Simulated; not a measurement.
A run. Input:

Input:
```yaml
crystal:
  lattice:
    - [3.079121671, 0.0, 0.0]
    - [-1.5395608355, 2.6665975884, 0.0]
    - [0.0, 0.0, 7.9354]
  atoms:
    - { symbol: Zr, position: [0.3333333333, 0.6666666667, 0.6994] }
    - { symbol: Zr, position: [0.3333333333, 0.6666666667, 0.3006] }
    - { symbol: Si, position: [0.0, 0.0, 0.0] }
    - { symbol: B, position: [0.0, 0.0, 0.5] }
    - { symbol: B, position: [0.6666666667, 0.3333333333, 0.5] }
kpoints:
  mp_grid: { grid: [9, 9, 3] }
basis: { xc_grid: 2 }
hamiltonian:
  xc: pbe
  pseudopotentials: { paw: { folder: ./paw }, kind: paw }
scf:
  occupations: { method: gaussian, width: 0.05 }
relax:
  f_tol: 0.02
  max_steps: 150
  cell: {}
output: { eigenvalues: true }
```

Output (shortened):

```
Pseudopotential: Zr, paw, valence charge 12
Pseudopotential: Si, paw, valence charge 4
Pseudopotential: B, paw, valence charge 3
Functional definition: PBE
Crystal: 5 atoms, lattice volume = 65.156 Å³
Basis set: ecut = 420 eV, 1239 PW (Γ), exchange–correlation on 48×48×108 points (8 copies of the dense FFT grid, shifted against one another)
Bands: 22, of which v1, the nominal top of the filled ones, is band 17 counted from 1 (16 counted from 0)
Symmetry: 12 space group operations
Space group: P-6m2 (ITA 187), of the structure as read, at distance tolerance 4.0e-5 Å
k-points: 24 of 243 (time reversal used)
SCF 1 converged in 8 iterations: F = -9318.739270 eV  dr2 = 3.51e-8
relax step   1: F+E_penalty+E_count = -9318.73926990 eV  Δ(F+E_penalty+E_count) = +0.000e0 eV  max|allowed force component| = 3.599e0 eV/Å  Δτ_max = 0.0000 Å  P = +17.548 GPa  Ω = 65.156 Å³  (8 SCF iters, dr2 threshold 1.00e-7 eV, accepted)
Crystal: 5 atoms, lattice volume = 67.352 Å³
Basis set: ecut = 420 eV, 1299 PW (Γ), exchange–correlation on 48×48×108 points (8 copies of the dense FFT grid, shifted against one another)
the last iteration of the SCF fills more bands at one k-point than at another …
SCF 2 converged in 7 iterations: F = -9319.443986 eV  dr2 = 2.59e-8
relax step   2: F+E_penalty+E_count = -9319.44398568 eV  Δ(F+E_penalty+E_count) = -7.047e-1 eV  max|allowed force component| = 5.282e-1 eV/Å  Δτ_max = 0.1948 Å  P = +2.695 GPa  Ω = 67.352 Å³  energy of the carried Pulay correction = -7.469e-4 eV  (7 SCF …
Crystal: 5 atoms, lattice volume = 69.249 Å³
Basis set: ecut = 420 eV, 1383 PW (Γ), exchange–correlation on 48×48×108 points (8 copies of the dense FFT grid, shifted against one another)
the last iteration of the SCF fills more bands at one k-point than at another …
SCF 3 converged in 5 iterations: F = -9319.481107 eV  dr2 = 9.39e-8
relax step   3: F+E_penalty+E_count = -9319.48110680 eV  Δ(F+E_penalty+E_count) = -3.712e-2 eV  max|allowed force component| = 5.585e-2 eV/Å  Δτ_max = 0.0342 Å  P = -1.269 GPa  Ω = 69.249 Å³  energy of the carried Pulay correction = -1.372e-3 eV  (5 SCF …
Crystal: 5 atoms, lattice volume = 68.748 Å³
Basis set: ecut = 420 eV, 1359 PW (Γ), exchange–correlation on 48×48×108 points (8 copies of the dense FFT grid, shifted against one another)
the last iteration of the SCF fills more bands at one k-point than at another …
SCF 4 converged in 4 iterations: F = -9319.487219 eV  dr2 = 3.25e-7
relax step   4: F+E_penalty+E_count = -9319.48721933 eV  Δ(F+E_penalty+E_count) = -6.113e-3 eV  max|allowed force component| = 1.530e-2 eV/Å  Δτ_max = 0.0036 Å  P = -0.203 GPa  Ω = 68.748 Å³  energy of the carried Pulay correction = -1.209e-3 eV  (4 SCF …
Crystal: 5 atoms, lattice volume = 68.660 Å³
the last iteration of the SCF fills more bands at one k-point than at another …
SCF 5 converged in 4 iterations: F = -9319.487301 eV  dr2 = 4.50e-9
relax step   5: F+E_penalty+E_count = -9319.48730125 eV  Δ(F+E_penalty+E_count) = -8.192e-5 eV  max|allowed force component| = 1.348e-4 eV/Å  Δτ_max = 0.0005 Å  P = +0.036 GPa  Ω = 68.660 Å³  energy of the carried Pulay correction = -1.180e-3 eV  (4 SCF …
Crystal: 5 atoms, lattice volume = 68.675 Å³
the last iteration of the SCF fills more bands at one k-point than at another …
SCF 6 converged in 3 iterations: F = -9319.487299 eV  dr2 = 2.23e-9
relax step   6: F+E_penalty+E_count = -9319.48729896 eV  Δ(F+E_penalty+E_count) = +2.291e-6 eV  max|allowed force component| = 4.305e-4 eV/Å  Δτ_max = 0.0001 Å  P =  0.000 GPa  Ω = 68.675 Å³  energy of the carried Pulay correction = -1.185e-3 eV  (3 SCF …
Crystal: 5 atoms, lattice volume = 68.675 Å³
the last iteration of the SCF fills more bands at one k-point than at another …
SCF 7 converged in 5 iterations: F = -9319.488987 eV  dr2 = 3.69e-12
relax step   7: F+E_penalty+E_count = -9319.48898748 eV  Δ(F+E_penalty+E_count) = -1.689e-3 eV  max|allowed force component| = 4.809e-4 eV/Å  Δτ_max = 0.0000 Å  P = +0.026 GPa  Ω = 68.675 Å³  stress off target by 3.84e-2 GPa  SCF on the basis re-selected at …
SCF converged after 5 iterations
Stability not checked: this state was not tested for a lower state beside it, because too few of the mixer's solves of this state at the end of the SCF gave a …
Free energy (F): -9319.488987 eV
Harris-Foulkes:  -9319.488987 eV  (|F-HF|=3.64e-12)
Internal energy: -9319.488869 eV  (E = F + TS)
E sigma→0 (E₀):  -9319.488928 eV
Entropy (-TS):   -0.000119 eV (-0.024 meV/atom)
Fermi energy:    13.825451 eV
--- Per-component energies (eV) ---
  E_band       = -123.359731
  E_kinetic    = 775.712731
  E_local      = -1496.897577  (includes V_loc(G=0)·N_el)
  E_nonlocal   = 185.876276
  E_hartree    = 551.262054
  E_xc         = -435.054321
  E_vxc        = -495.454534  (∫ρ·V_xc dr)
  E_paw        = -6595.267878  (= ΣΔE_a)
  E_vpaw       = -195.120701  (= ΣTr[D̂ρ^β])
  E_aug_tail   = 0.000005  (compensation charges beyond the density's cutoff)
  E_ewald      = -2305.120159
  E_smearing   = -0.000119  (= −TS)
  E_closure    = 0.000000  (closes the sum)
  Σ components = -9319.488987   (vs F -9319.488987, Δ=0.00e0)
--- Forces (eV/Å), atoms counted from 1 ---
  atom   1  Zr     0.00000000     0.00000000     0.00048093
  atom   2  Zr     0.00000000     0.00000000    -0.00048093
  atom   3  Si     0.00000000     0.00000000     0.00000000
  atom   4  B      0.00000000     0.00000000     0.00000000
  atom   5  B      0.00000000     0.00000000     0.00000000
  max |Σ_I F_I| component: 3.18e-17 eV/Å
--- Stress (GPa, compression-positive) ---
        0.038369       0.000000       0.000000
        0.000000       0.038369       0.000000
        0.000000       0.000000       0.001017
  P = ⅓ Tr σ = 0.0259 GPa (0.259 kbar)
--- Band table (eV; the first three rows and the last of 24) ---
  k-point 0: bands = ["-34.7414", "-34.7276", "-13.1594", "-12.9096", "-12.3782", "-12.3782", "-12.3603", "-12.3603", "1.9890", "4.3694", "7.5942", "11.4098", "11.7173", "11.7173", "11.9118", "14.8053", "14.8053", "14.8091", "14.8091", "15.1990", "16.5202", "16.5202"]
  k-point 1: bands = ["-34.7410", "-34.7280", "-13.1424", "-12.9277", "-12.3777", "-12.3777", "-12.3609", "-12.3609", "2.1183", "4.0338", "8.2359", "10.3142", "11.7265", "11.7265", "12.7118", "14.6734", "14.6734", "14.8381", "14.9424", "14.9424", "16.6939", "16.6939"]
  k-point 2: bands = ["-34.7291", "-34.7154", "-13.1367", "-12.8921", "-12.4843", "-12.4630", "-12.4017", "-12.3828", "2.1943", "4.5141", "7.9335", "10.8765", "11.4486", "11.6702", "11.7265", "14.1867", "14.2466", "14.7159", "15.1424", "15.2252", "16.7290", "17.0694"]
  k-point 23: bands = ["-34.6210", "-34.6090", "-12.9820", "-12.9721", "-12.9484", "-12.9379", "-12.9218", "-12.7482", "5.6011", "5.6200", "7.7614", "7.9229", "10.3980", "10.9205", "11.4058", "11.4758", "11.6001", "13.5196", "16.0965", "16.3819", "16.6324", "17.8353"]
--- Relaxed structure (6 steps of the walk, 6 accepted, 1 SCFs on fresh bases) ---
  F+E_penalty+E_count = -9319.48898748 eV   max|allowed force component| = 4.809e-4 eV/Å   (the final SCF, on the basis selected at the relaxed cell)
  cell:  # Å, volume = 68.6747 Å³
    - [3.185774559576954, 0.0, 0.0]
    - [-1.592887279788477, 2.7589616993238235, 0.0]
    - [0.0, 0.0, 7.813331702810478]
  atoms:
    - { symbol: Zr, position: [0.33333333333333337, 0.6666666666666667, 0.7200209384392918] }
    - { symbol: Zr, position: [0.33333333333333337, 0.6666666666666667, 0.2799790615607084] }
    - { symbol: Si, position: [-1.4802973661453345e-17, -2.3684757860264052e-17, 0.0] }
    - { symbol: B, position: [-1.4802973661453342e-17, -2.3684757860264052e-17, 0.5000000000000001] }
    - { symbol: B, position: [0.6666666666666667, 0.33333333333333337, 0.5000000000000001] }
```

Cost: very roughly 25 core-seconds on shared cores.

The start of the workflow was typed in or built on a structure type; neither database checked (COD, Materials Project) lists it. Its standing as an ambient phase is unchecked. The cell was relaxed with PBE under the symmetry of its start; its stability against distortions is not shown here. No spin polarisation was allowed. Scalar-relativistic: spin–orbit coupling is off unless named, which matters more the heavier the elements.

Potentials: the earlier of the program's two PAW sets.

The program is a plane-wave DFT code.
